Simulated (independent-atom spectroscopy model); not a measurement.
Model calculation of the refractive index n = 1 − δ + i β from Henke atomic scattering factors, independent atoms; the tables cover 30 eV to 30 keV.

The intended calculation: MgMo₂P₂O₁₀, density 3.715 g/cm³, photon energy 524.9 eV.

Q: This was typed. What does the program do?

```yaml
formula: MgMo2P2O10
density: -3.715   # g/cm3
photon_energy: 524.9   # eV
```

A: It refuses the input: density must be positive. The density has a minus sign. The sound input gives δ = 1.593e-03 and β = 7.358e-04.
